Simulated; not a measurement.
Yb$_{3}$SnO:
```cif
data_OSnYb3
_chemical_formula_sum 'Sn1 O1 Yb3'
_space_group_name_H-M_alt 'P 1'
_space_group_IT_number 1
_cell_length_a 4.75895
_cell_length_b 4.75895
_cell_length_c 4.75895
_cell_angle_alpha 90.000
_cell_angle_beta 90.000
_cell_angle_gamma 90.000
loop_
_space_group_symop_operation_xyz
  'x, y, z'
loop_
_atom_site_label
_atom_site_type_symbol
_atom_site_fract_x
_atom_site_fract_y
_atom_site_fract_z
_atom_site_occupancy
Sn1 Sn 0.00000 0.00000 0.00000 1
O1 O 0.50000 0.50000 0.50000 1
Yb1 Yb 0.00000 0.50000 0.50000 1
Yb2 Yb 0.50000 0.00000 0.50000 1
Yb3 Yb 0.50000 0.50000 0.00000 1
```

A property workflow with plane-wave PAW r²SCAN, all on one shared machine, so costs are rough. They are CPU times relative to one bare SCF run on the 9×9×9 mesh. The cell above is the relaxed one; the first relaxation began spin-polarised at a = 4.837 Å and took five SCF runs, and the final one began from its result, without moments.

```json
[
 {"step": "first relaxation (coarse mesh)", "k-mesh, cutoff": "5×5×5, 500 eV", "relative cost": "?"},
 {"step": "final relaxation", "k-mesh, cutoff": "9×9×9, 500 eV", "relative cost": "?"},
 {"step": "SCF, bands and DOS", "k-mesh, cutoff": "9×9×9, 500 eV", "relative cost": "3"},
 {"step": "Bader charges", "k-mesh, cutoff": "9×9×9, 500 eV", "relative cost": "2"},
 {"step": "six volumes for the equation of state", "k-mesh, cutoff": "9×9×9, 500 eV", "relative cost": "6"}
]
```

### Question
Estimate the withheld costs.

### Answer

- final relaxation, relative cost: 4
- first relaxation (coarse mesh), relative cost: 4

Space group Pm-3m (anti-perovskite). The workflow started from an entry of the Crystallography Open Database (COD). Whether it is the stable phase at ambient conditions was not checked. Symmetry was held in the r²SCAN relaxation; its stability against distortions is not shown here. The workflow began spin-polarised and lost its moments. The 4f shell is in the valence. No Hubbard U is applied. Spin–orbit coupling is left out wherever it is not named.

Potentials: the later of the program's two PAW sets.
